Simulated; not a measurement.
## Polymorphs of TbBOs

Theory: DFT PBE, scalar-relativistic, plane waves, PAW, and for the lanthanide a 4f-in-core norm-conserving potential. Settings: cutoff 690 eV, Γ-centred meshes spaced at most about 0.3 Å⁻¹, and about 0.25 Å⁻¹ or finer for metals (2π included), Gaussian smearing. No spin polarisation.

Formation energies are uncorrected and refer to the elements' standard structures at the same level.

Temperature and zero-point effects are left out. The comparison covers the computed candidates alone. Spin–orbit coupling, which can matter for Os, is left out.

Invented guesses were relaxed alike, and ends that match in structure were merged. ΔE counts from the first row. Coordination counts B atoms around Os and Tb (those within 1.25 times the shortest such distance or 1.15 times the sum of covalent radii; a plus sign parts nearer from farther groups; the shortest distance is added where it is long for a bond). The ends were matched against large subsets of the Crystallography Open Database and the Materials Project, so a missing match doesn't prove that a structure is unreported.

```tsv
#	reached from	type and space group	atoms	Å³/atom	coordination	ΔE (meV/atom)	gap on mesh (eV)	in databases
1	PrAgGe type (P6_3mc), changed on relaxing	P6_3/mmc (No. 194)	6	16.6	Tb 6, Os 3	0	0.00	no match
2	PrCuSi type (P-6m2)	P-6m2 (No. 187)	3	16.7	Tb 6, Os 3	45	0.00	no match
3	LaMnSi type (P4/nmm)	matlockite, P4/nmm (No. 129)	6	18.1	Tb 4+1, Os 4	131	0.00	no match
4	random cell	P4/mmm (No. 123)	3	15.9	Tb 2, Os 4	355	0.00	no match
5	SrAgSb type (P6_3/mmc)	P6_3/mmc (No. 194)	6	17.0	Tb 6, Os 6 from 3.0 Å	1637	0.00	no match
```

The lowest: Space group P6_3/mmc (No. 194), hexagonal, a = 3.653 Å, c = 8.621 Å. Around Tb lie 6 B at 3.02 Å, 6 Os at 3.02 Å and 6 Tb at 3.65 Å; B is surrounded by 3 Os at 2.11 Å and 6 Tb at 3.02 Å; Os has 3 B at 2.11 Å and 6 Tb at 3.02 Å. Its energy over the elements is −0.40 eV/atom. A negative formation energy is needed for stability but isn't enough: competing phases decide. An observed structure of this formula, if there is one, may be missing.

Space group P6_3/mmc (No. 194). a = 3.653 Å, b = 3.653 Å, c = 8.621 Å, α = 90.00°, β = 90.00°, γ = 120.00°
| atom | site | symmetry | x | y | z |
| --- | --- | --- | --- | --- | --- |
| Tb | 2a | -3m. | 0.0000 | 0.0000 | 0.5000 |
| B | 2c | -6m2 | 0.3333 | 0.6667 | 0.2500 |
| Os | 2d | -6m2 | 0.3333 | 0.6667 | 0.7500 |

The second: Space group P-6m2 (No. 187), hexagonal, a = 3.668 Å, c = 4.290 Å. Tb has 6 Os at 3.01 Å, 6 B at 3.01 Å and 6 Tb at 3.67 Å; B has 3 Os at 2.12 Å and 6 Tb at 3.01 Å; around Os lie 3 B at 2.12 Å and 6 Tb at 3.01 Å. Counting B atoms around Os and Tb, the first and the second both have Tb 6, Os 3. Cells relaxed within their symmetry can be saddle points.

```xyz
3
Lattice="3.6681 0.0000 0.0000 -1.8341 3.1767 0.0000 0.0000 0.0000 4.2899" Properties=species:S:1:pos:R:3 pbc="T T T"
Tb    1.8341    1.0589    0.0000
B     0.0000    0.0000    2.1450
Os    0.0000    2.1178    2.1450
```

Some structure types and database cells were kept out of the candidates from the start, so a known form may be missing.

The lanthanide is trivalent by construction, without f bands, f moments or other valences. The reference runs of the other elements, and any phases without the lanthanide, used 420 eV, which shifts energies against them by under 10 meV/atom. The lanthanide's reference is the lowest of its hcp, dhcp and fcc cells.
